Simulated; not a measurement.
AlP in space group P6_222 (No. 180; Al on 3d, P on 3c) at seven volumes, plane-wave PAW PBEsol, shape and atoms relaxed at each. One row is withheld.

| V (Å³/atom) | P (GPa) | gap on the k-mesh (eV) |
|---|---|---|
| 16.554 | 10.97 | 0.64 |
| 17.100 | 6.75 | 0.73 |
| 17.646 | ? | ? |
| 18.191 | 0.00 | 0.84 |
| 18.737 | -2.66 | 0.87 |
| 19.283 | -4.95 | 0.90 |
| 19.828 | -6.90 | 0.92 |

**Question.** Fit the shown pressures and predict the withheld one.

**Answer.** Third-order Birch–Murnaghan: P = (3/2)B₀(x^(7/2) − x^(5/2))[1 + (3/4)(B′ − 4)(x − 1)] with x = (V₀/V)^(2/3). Least squares on the six rows gives V₀ = 18.192 Å³/atom, B₀ = 95.75 GPa, B′ = 4.12. At V = 17.646, x = 1.0205 and P = 3.11 GPa. The run itself gave 3.12 GPa.

**Question.** Do the same for the gap.

**Answer.** A parabola in y = ln(V/V₀) gives E_g = 0.84 + (1.5)y + (-6)y² eV; at y = -0.0305 that is 0.79 eV. The run gave 0.80 eV.

The start of the workflow was typed in or built on a structure type; neither database checked (COD, Materials Project) lists it. It is not the phase usual at ambient conditions (space group No. 216). Symmetry was held in the PBEsol relaxation; whether a distortion lowers the energy is not shown.

Potentials: the earlier of the program's two PAW sets. The files were generated under PBE; for other functionals the program regenerates the frozen cores, and for LDA and PBEsol the local potential too.
